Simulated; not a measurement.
TaNO:
```
CELL_PARAMETERS angstrom
      4.97143     0.00000     0.00000
      0.00000     5.03482     0.00000
     -0.86812     0.00000     5.11292
ATOMIC_POSITIONS crystal
  Ta 0.29302 0.45473 0.71610
  Ta 0.70698 0.54527 0.28390
  Ta 0.70698 0.95473 0.78390
  Ta 0.29302 0.04527 0.21610
  N  0.44435 0.74401 0.97887
  N  0.55565 0.25599 0.02113
  N  0.55565 0.24401 0.52113
  N  0.44435 0.75599 0.47887
  O  0.06217 0.32583 0.34691
  O  0.93783 0.67417 0.65309
  O  0.93783 0.82583 0.15309
  O  0.06217 0.17417 0.84691
```

Relaxed with r²SCAN. Special points in fractions of this cell's reciprocal vectors: Γ (0.000, 0.000, 0.000); Z (0.000, 0.500, 0.000); D (0.000, 0.500, 0.500); B (0.000, 0.000, 0.500); A (-0.500, 0.000, 0.500); E (-0.500, 0.500, 0.500); C2 (-0.500, 0.500, 0.000); Y2 (-0.500, 0.000, 0.000).

Problem. List the band energies nearest the valence-band maximum at these points for DFT-r²SCAN with PAW potentials.

Solution. In eV from the valence-band maximum; about four levels below and three above (degenerate sets whole), none deeper than 8.9 eV; points with the same levels are listed once.

```csv
k,below,above
Γ,-0.75 -0.75 -0.27 -0.02,2.56 3.19 3.49
Z,-0.79 -0.79 -0.05 -0.05,3.12 3.12 3.99 3.99
D,-1.29 -1.29 -0.63 -0.63,3.23 3.23 3.58 3.58
B,-0.97 -0.97 -0.07 -0.07,3.17 3.17 3.72 3.72
A,-1.18 -1.18 -0.34 -0.34,2.85 2.85 4.20 4.20
E,-1.58 -1.58 -0.93 -0.93,3.01 3.01 3.31 3.31
C2,-1.45 -1.45 -0.16 -0.16,3.18 3.18 3.55 3.55
Y2,-1.13 -0.67 -0.44 -0.24,2.34 3.09 3.38
```

Space group P2_1/c. The first step of the workflow began from a Materials Project structure, measured or hypothetical; the Crystallography Open Database files this formula in space group No. 14, but the cells were not matched. Its standing as an ambient phase is unchecked. The r²SCAN relaxation kept the symmetry of its start; whether a distortion lowers the energy is not shown. The run is not spin-polarised. Spin–orbit coupling is left out wherever it is not named.

Potentials: the later of the program's two PAW sets.
